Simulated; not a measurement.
MgCN2:
```
CELL_PARAMETERS angstrom
      1.65257     0.95411     4.73362
     -1.65257     0.95411     4.73362
      0.00000    -1.90822     4.73362
ATOMIC_POSITIONS crystal
  Mg 0.00000 0.00000 0.00000
  C  0.50000 0.50000 0.50000
  N  0.41326 0.41326 0.41326
  N  0.58674 0.58674 0.58674
```

Relaxed with PBE. Special points in fractions of this cell's reciprocal vectors: Γ (0.000, 0.000, 0.000); T (0.500, 0.500, 0.500); H2 (0.806, 0.194, 0.500); H0 (0.500, -0.194, 0.194); L (0.500, 0.000, 0.000); S0 (0.347, -0.347, 0.000); S2 (0.653, 0.000, 0.347); F (0.500, 0.000, 0.500).

### Question
List the band energies nearest the valence-band maximum at these points for plane-wave PAW PBE.

### Answer
In eV from the valence-band maximum; about four levels below and three above (degenerate sets whole), none deeper than 8.9 eV; points with the same levels are listed once.

```tsv
k	below	above
Γ	-3.66 -3.66 -0.50 -0.50	4.18 7.12 7.12
T	-3.84 -3.84 0.00 0.00	4.63 6.40 6.40
H2	-5.23 -4.95 -2.14 -1.34	4.74 5.38 9.42
L	-4.27 -4.11 -2.02 -1.10	3.77 6.98 7.20
S0	-5.32 -4.71 -2.25 -1.33	4.54 5.61 9.46
F	-5.04 -4.35 -2.74 -0.35	5.17 5.65 7.10
```

Space group R-3m. The first step of the workflow began from a Materials Project structure, measured or hypothetical; the Crystallography Open Database copy checked does not list it. Whether it is the stable phase at ambient conditions was not checked. The cell was relaxed with PBE under the symmetry of its start; whether a distortion lowers the energy is not shown.

Potentials: the later of the program's two PAW sets.
